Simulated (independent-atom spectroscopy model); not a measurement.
X-ray reflectivity of Fe / MoS₂ / AlN / GaAs

Simulated: specular X-ray reflectivity by Parratt recursion with Névot-Croce roughness and Henke factors; no beam divergence or background; θ is the grazing angle of incidence, not 2θ. Photon energy 8047.8 eV; layers from the top.

| layer | density (g/cm³) | thickness (nm) | roughness of its top (nm) |
| --- | --- | --- | --- |
| Fe | 6.91 | 1.9 | 0.63 |
| MoS₂ | 4.76 | 3.46 | 0.63 |
| AlN | 3.06 | 1.8 | 0.32 |
| GaAs | 5.32 | substrate | 0.6 |

(θ (°), log₁₀ R): (0.100, -0.03), (0.150, -0.05), (0.200, -0.07), (0.250, -0.10), (0.300, -0.22), (0.350, -1.23), (0.400, -1.42), (0.450, -1.49), (0.500, -1.58), (0.550, -1.69), (0.600, -1.83), (0.650, -2.01), (0.700, -2.22), (0.750, -2.48), (0.800, -2.77), (0.850, -3.07), (0.900, -3.30), (0.950, -3.34), (1.000, -3.27), (1.050, -3.20), (1.100, -3.16), (1.150, -3.17), (1.200, -3.21), (1.250, -3.29), (1.300, -3.40), (1.350, -3.55), (1.400, -3.73), (1.450, -3.96), (1.500, -4.24), (1.550, -4.57), (1.600, -4.97), (1.650, -5.32), (1.700, -5.37), (1.750, -5.23), (1.800, -5.11), (1.850, -5.06), (1.900, -5.05), (1.950, -5.09), (2.000, -5.17), (2.050, -5.27), (2.100, -5.40), (2.150, -5.56), (2.200, -5.74), (2.250, -5.95), (2.300, -6.20), (2.350, -6.50), (2.400, -6.90), (2.450, -7.35), (2.500, -7.44), (2.550, -7.12)

The reflectivity stays below one half from 0.35° on. Away from its ends the grid shows 3 minima deeper than 0.02 in log₁₀ R, and log₁₀ R is -7.1 at 2.55°.
